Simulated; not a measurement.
**CmAg, relaxed from a CuAu-type start to space group Pm-3m (read at 0.02 Å)**

Computed with an electronic-structure code (plane waves, PAW, 420 eV cutoff): PBE, scalar-relativistic, collinear spin, 10×10×10 k-mesh, Gaussian smearing of 0.05 eV; PAW files: the program's generated set soft_2.

```cif
data_structure
_symmetry_space_group_name_H-M 'P 1'
_symmetry_Int_Tables_number 1
_cell_length_a 3.7032
_cell_length_b 3.7032
_cell_length_c 3.6989
_cell_angle_alpha 90.000
_cell_angle_beta 90.000
_cell_angle_gamma 90.000
_cell_volume 50.72
loop_
_atom_site_label
_atom_site_type_symbol
_atom_site_fract_x
_atom_site_fract_y
_atom_site_fract_z
_atom_site_occupancy
Cm1 Cm 0.00000 0.00000 0.00000 1
Ag1 Ag 0.50000 0.50000 0.50000 1
```

The structure was built from a prototype; whether the compound forms in it isn't claimed.

The geometry is fixed. Moments are started on Cm in several ways. q is the propagation vector of an order in a doubled cell, in units of this cell's reciprocal vectors; doubled cells take an equivalent mesh or are counted from a ferromagnetic run in the same cell, unless said otherwise. Energies count from the first row, the state in which the cell was relaxed.

The starts:
- ferromagnetic
- no spin polarisation
- antiparallel, q = (0, 0, 1/2)
- antiparallel, q = (0, 1/2, 0)
- antiparallel, q = (0, 1/2, 1/2)

Which start ends lowest?

Lowest: antiparallel, q = (0, 1/2, 1/2).

```tsv
start	largest typed moment (μB)	ΔE (meV/atom)	gap on the mesh (eV)	P (GPa)	final spin moments (μB)
ferromagnetic	7.45	0.0	metal	0.0	Cm 6.77
no spin polarisation	0.00	2516.9	metal	-5.5	none
antiparallel, q = (0, 0, 1/2)	7.00	0.0	metal	0.1	Cm 6.81, -6.81
antiparallel, q = (0, 1/2, 0)	7.00	0.0	metal	0.1	Cm 6.81, -6.81
antiparallel, q = (0, 1/2, 1/2)	7.00	-16.6	metal	0.1	Cm 6.85, -6.85
```

The program noted a lower state or an instability beside: antiparallel, q = (0, 0, 1/2); antiparallel, q = (0, 1/2, 0). The lower rows of the table may be what it saw.

The row without spin polarisation prices the pairing of the open shell's electrons, not a magnetic ordering energy.

Only orders that fit these small cells were tried, so the real crystal's order may be another.

Without a U the 5f levels of Cm lie too near the Fermi level, so their share of the states there, and what hangs on it, is overstated. Spin–orbit coupling is left out. Site moments are of spin, integrated over atomic spheres.

A lower state of the open shells can't be excluded.

Timing: 7 of the runs behind this (inputs of 2 to 4 atoms) needed 7 s to 4.8 min of wall time each (median 39 s), on 2 threads (processor not recorded). Among them: PBE single point (5 runs, 2 to 4 atoms), 7 to 57 s each; PBE fixed-volume relaxation (2 atoms), 39 s. Each time covers all that its run computed. The program was a development build.
